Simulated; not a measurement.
The relaxed structure here is a generated cell of Mg: the first start was made by placing the elements on the sites of a structure type, and the end was not matched to a known phase here, so it may be hypothetical. Known forms of Mg include space group No. 194.

The end point of a relaxation of Mg. Space group Im-3m (No. 229), bcc (W type). Computed with PBEsol (plane waves to 420 eV, PAW, scalar-relativistic).

```cif
data_Mg2
_chemical_formula_sum 'Mg2'
_space_group_name_H-M_alt 'Im-3m'
_space_group_IT_number 229
_space_group_name_Hall '-I 4 2 3'
_cell_length_a 3.55581
_cell_length_b 3.55581
_cell_length_c 3.55581
_cell_angle_alpha 90.000
_cell_angle_beta 90.000
_cell_angle_gamma 90.000
loop_
_atom_site_label
_atom_site_type_symbol
_atom_site_symmetry_multiplicity
_atom_site_Wyckoff_symbol
_atom_site_fract_x
_atom_site_fract_y
_atom_site_fract_z
_atom_site_occupancy
Mg1 Mg 2 a 0.00000 0.00000 0.00000 1
```
(The calculation used a cell of 1 atom; values per cell refer to that cell.)

```yaml
volume_per_atom: 22.48 Å³
band_gap: no gap (metallic)
Density of states at the Fermi level: about 0.37 states/eV/atom (0.05 eV Fermi–Dirac broadening, 18×18×18 k-mesh)
shortest_distances: Mg–Mg 3.08 Å
k-mesh: 18×18×18
```

No spin polarisation in the result.

The run could not lose the symmetry of its start, so the end can be a saddle point.
